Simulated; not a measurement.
### Question
AuI in space group P4_2/ncm (No. 138; Au on 4c, I on 4e) is relaxed with DFT-PBE with PAW potentials. What lattice parameters of the conventional cell result?

### Answer
a = 4.605 Å, c = 14.746 Å.

### Question
Give the free coordinates with the occupied sites.

### Answer
In one choice of origin and axes:

```csv
atom,site,symmetry,x,y,z
Au,4c,..2/m,0.2500,0.2500,0.2500
I,4e,2.mm,0.0000,0.5000,0.1109
```

### Question
Is it a metal or does it have a gap at this level?

### Answer
A gap of 2.09 eV.

The workflow started from a Materials Project entry (that database holds measured and hypothetical structures alike); the Crystallography Open Database files this formula in space group No. 138, but the cells were not matched. Its standing as an ambient phase is unchecked. The cell was relaxed with PBE under the symmetry of its start; whether a distortion lowers the energy is not shown. The volume lies over 15 % above that of the usual cell of this phase: another minimum, or an error of the functional. A crystal of weakly bound layers computed without a dispersion correction: the cell and the soft elastic constants depend strongly on that. Spin–orbit coupling is left out wherever it is not named.

Potentials: the later of the program's two PAW sets.
